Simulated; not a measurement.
Method: DFT PBE, scalar-relativistic, plane waves, PAW.

Cutoff 420 eV; k points 15×15×15 on the computed 4-atom cell (Γ-centred); Gaussian smearing, width 0.10 eV; no spin polarisation.

```
CELL_PARAMETERS angstrom
1.52679 0.88149 6.84237
-1.52679 0.88149 6.84237
0.00000 -1.76298 6.84237
ATOMIC_POSITIONS crystal
Ga 0.50000 0.50000 0.50000
Cd 0.00000 0.00000 0.00000
O 0.88281 0.88281 0.88281
O 0.11719 0.11719 0.11719
```

**Question.** Is this geometry at equilibrium? Which atom feels the largest force?

**Answer.** It isn't. Atom 3 (O) feels (0.00, 0.00, 0.35) eV/Å, 0.347 eV/Å in size, and symmetry-related atoms feel the same size.

**Question.** Give all forces and the stress.

**Answer.**
| atom | Fx | Fy | Fz |
| --- | --- | --- | --- |
| Ga1 | 0.000 | 0.000 | 0.000 |
| Cd2 | 0.000 | 0.000 | 0.000 |
| O3 | 0.000 | 0.000 | 0.347 |
| O4 | 0.000 | 0.000 | -0.347 |
Stress (GPa, compression positive):
```
-0.97  0.00  0.00
 0.00 -0.97  0.00
 0.00  0.00 -7.65
```

Time and hardware: the PBE single point behind this (4 atoms in its input) took 20 s of wall time on one thread (processor not recorded). The program was a development build.
